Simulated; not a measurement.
input.yaml

```yaml
crystal:
  lattice:
    - [4.0515161057, 0.0, 0.0]
    - [-2.0257580528, 3.5087158714, 0.0]
    - [0.0, 0.0, 11.056933122]
  atoms:
    - { symbol: "Y", position: [0.0, 0.0, 0.8495374929] }
    - { symbol: "Y", position: [0.0, 0.0, 0.1504625071] }
    - { symbol: B, position: [0.3333333333, 0.6666666667, 0.9865149631] }
    - { symbol: B, position: [0.6666666667, 0.3333333333, 0.0134850369] }
    - { symbol: I, position: [0.6666666667, 0.3333333333, 0.6701114187] }
    - { symbol: I, position: [0.3333333333, 0.6666666667, 0.3298885813] }
basis:
  ecutwfc: 420
kpoints:
  mp_grid: { grid: [12, 12, 4] }
hamiltonian:
  xc: pbe
scf:
  occupations: { method: gaussian, width: 0.1 }
output:
  forces: true
  stress: true
  eigenvalues: true
  populations: true
```

It can be run as
```bash
dft run input.yaml --threads 1 --pin off --backend cpu --events-out ev --progress --plain --runs-dir out  # memory cap (--max-ram) not shown
```

These are results of an electronic-structure code, DFT PBE, scalar-relativistic, plane waves, PAW, not measurements.

Part of what the program printed, abridged (final results; tables in files aren't shown):

```
SCF 1 converged in 8 iterations: F = -23038.273412 eV  dr2 = 4.20e-8
SCF converged after 8 iterations
Free energy (F): -23038.273412 eV
Harris-Foulkes:  -23038.273412 eV  (|F-HF|=1.33e-8)
Internal energy: -23038.257606 eV  (E = F + TS)
E sigma→0 (E₀):  -23038.265509 eV
Entropy (-TS):   -0.015807 eV (-2.634 meV/atom)
Fermi energy:    8.320557 eV
--- Per-component energies (eV) ---
  E_band       = -967.403144
  E_kinetic    = 1068.382723
  E_local      = -5363.782620  (includes V_loc(G=0)·N_el)
  E_nonlocal   = -58.809383
  E_hartree    = 2529.258000
  E_xc         = -662.930670
  E_vxc        = -726.372169  (∫ρ·V_xc dr)
  E_paw        = -15440.317869  (= ΣΔE_a)
  E_vpaw       = -945.345163  (= ΣTr[D̂ρ^β])
  E_aug_tail   = -0.000039  (compensation charges beyond the density's cutoff)
  E_ewald      = -5110.057747
  E_smearing   = -0.015807  (= −TS)
--- Forces (eV/Å), atoms counted from 1 ---
  atom   1  Y      0.00000000     0.00000000    -0.08855766
  atom   2  Y      0.00000000     0.00000000     0.08855766
  atom   3  B      0.00000000     0.00000000    -0.49916033
  atom   4  B      0.00000000     0.00000000     0.49916033
  atom   5  I      0.00000000     0.00000000    -0.43096720
  atom   6  I      0.00000000     0.00000000     0.43096720
--- Stress (GPa, compression-positive) ---
      -10.111323       0.000000       0.000000
        0.000000     -10.111323       0.000000
        0.000000       0.000000       4.228620
  P = ⅓ Tr σ = -5.3313 GPa (-53.313 kbar)
--- Band table (eV; the first three rows and the last of 69) ---
  k-point 0: bands = ["-37.2396", "-37.2396", "-37.2395", "-37.2395", "-37.2345", "-37.2344", "-37.2332", "-37.2332", "-37.2332", "-37.2332", "-34.3288", "-34.3013", "-14.6082", "-14.2920", "-14.2467", "-14.2467", "-14.2101", "-14.2101", "-5.3512", "-5.2025", "-0.4551", "3.8229", "4.1131", "5.8610", "5.8610", "6.0809", "6.0809", "6.7707", "6.9810", "6.9810", "8.4828", "8.6396", "8.9794", "8.9794", "10.4822", "10.4822", "10.9536", "11.3851"]
  k-point 1: bands = ["-37.2396", "-37.2396", "-37.2395", "-37.2395", "-37.2345", "-37.2344", "-37.2332", "-37.2332", "-37.2332", "-37.2332", "-34.3288", "-34.3013", "-14.6082", "-14.2920", "-14.2467", "-14.2467", "-14.2101", "-14.2101", "-5.3413", "-5.2133", "-0.4472", "3.5027", "4.5887", "5.8769", "5.8769", "6.0571", "6.0571", "6.5045", "6.9929", "6.9929", "8.4422", "8.7562", "8.9725", "8.9725", "10.4765", "10.4765", "10.9787", "11.4047"]
  k-point 2: bands = ["-37.2396", "-37.2396", "-37.2395", "-37.2395", "-37.2345", "-37.2344", "-37.2332", "-37.2332", "-37.2332", "-37.2332", "-34.3288", "-34.3013", "-14.6081", "-14.2920", "-14.2467", "-14.2467", "-14.2101", "-14.2101", "-5.3294", "-5.2261", "-0.4392", "3.3456", "4.9742", "5.8980", "5.8980", "6.0284", "6.0284", "6.1775", "7.0047", "7.0047", "8.4258", "8.8357", "8.9655", "8.9655", "10.4713", "10.4713", "11.0007", "11.4259"]
  k-point 68: bands = ["-37.2401", "-37.2400", "-37.2395", "-37.2395", "-37.2338", "-37.2338", "-37.2327", "-37.2327", "-37.2327", "-37.2326", "-34.3172", "-34.2902", "-14.5537", "-14.3667", "-14.3667", "-14.3164", "-14.3164", "-14.2511", "-4.7406", "-4.7406", "1.8267", "1.8267", "3.9753", "4.0582", "4.0582", "4.1574", "4.9446", "4.9446", "5.3230", "7.4919", "7.4919", "10.1156", "10.1156", "10.4436", "11.5669", "11.9773", "11.9773", "12.6679"]
--- Löwdin populations: 6 sites ---
  site symbol q [e]
     0      Y     10.4128
     1      Y     10.4128
     2      B      3.4756
     3      B      3.4756
     4      I     17.0448
     5      I     17.0448
  spilling = 0.002155 (of n_electrons = 62.000000)
```

The calculation finished and met its thresholds.

 The cell holds layers, and where no dispersion correction was added their binding is poorly described.

Timing: the PBE single point behind this (6 atoms in its input) needed 36 s of wall time on one thread (processor not recorded). The program was a development build.
